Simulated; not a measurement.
HfO₂:
```cif
data_HfO2
_chemical_formula_sum 'Hf1 O2'
_space_group_name_H-M_alt 'P 1'
_space_group_IT_number 1
_cell_length_a 3.56701
_cell_length_b 3.56701
_cell_length_c 3.56701
_cell_angle_alpha 60.000
_cell_angle_beta 60.000
_cell_angle_gamma 60.000
loop_
_space_group_symop_operation_xyz
  'x, y, z'
loop_
_atom_site_label
_atom_site_type_symbol
_atom_site_fract_x
_atom_site_fract_y
_atom_site_fract_z
_atom_site_occupancy
Hf1 Hf 0.00000 0.00000 0.00000 1
O1 O 0.75000 0.75000 0.75000 1
O2 O 0.25000 0.25000 0.25000 1
```

This is the PBEsol-relaxed structure.

All from DFT-PBEsol with PAW potentials, unless another level is named. Give the Born charges (a third of the trace).

Hf +5.56, O -2.78 e.

Next, the electronic dielectric constant ε∞ (DFPT)?

5.38.

Space group Fm-3m (fluorite). This is a known high-temperature phase of the composition, computed here at zero pressure and temperature. Symmetry was held in the PBEsol relaxation; whether a distortion lowers the energy is not shown. No spin polarisation was allowed. Spin–orbit coupling is left out wherever it is not named.

Potentials: the earlier of the program's two PAW sets. The files were generated under PBE; for other functionals the program regenerates the frozen cores, and for LDA and PBEsol the local potential too.
